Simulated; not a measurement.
## How the vibrations of GaIr change with volume

Method: DFT PBEsol, scalar-relativistic, plane waves, PAW. Settings: 420 eV plane-wave cutoff, Γ-centred 14×14×14 mesh, Fermi-Dirac smearing of 0.15 eV. No spin polarisation. Phonons by linear response, acoustic sum rule imposed.

Relaxed structure:
Space group Pm-3m (No. 221). a = 3.020 Å, b = 3.020 Å, c = 3.020 Å, α = 90.00°, β = 90.00°, γ = 90.00°
```json
{"atom": "Ga", "site": "1a", "symmetry": "m-3m", "x": "0.0000", "y": "0.0000", "z": "0.0000"}
{"atom": "Ir", "site": "1b", "symmetry": "m-3m", "x": "0.5000", "y": "0.5000", "z": "0.5000"}
```

In a metal, frequencies depend on the k mesh and the smearing, soft modes most. Spin–orbit coupling is left out, which can shift energies with elements as heavy as these.


Task: Give the optical frequencies at Γ (cm⁻¹) at the three volumes and the mode Grüneisen parameters.

Result:
| 0.98 V | V | 1.02 V | γ | degeneracy |
| --- | --- | --- | --- | --- |
| 189 | 179 | 168 | 2.92 | 3 |

Task: What pressures hold the two strained cells, and what bulk modulus follows?

Result: 5.15 GPa at 0.98 V and -4.58 GPa at 1.02 V, so B = −dP/d ln V ≈ 243 GPa.

Wall times, where recorded: PBEsol single point (2 runs, 2 atoms), 2.9 to 3.9 s each; PBEsol cell relaxation (2 atoms), 14 s; PBEsol phonon run (3 runs), 34 to 39 s each. They ran on one thread of Arm Neoverse V2. The times give a sense of scale, and aren't a controlled comparison. The hosts were shared with other jobs. The program was a development build.
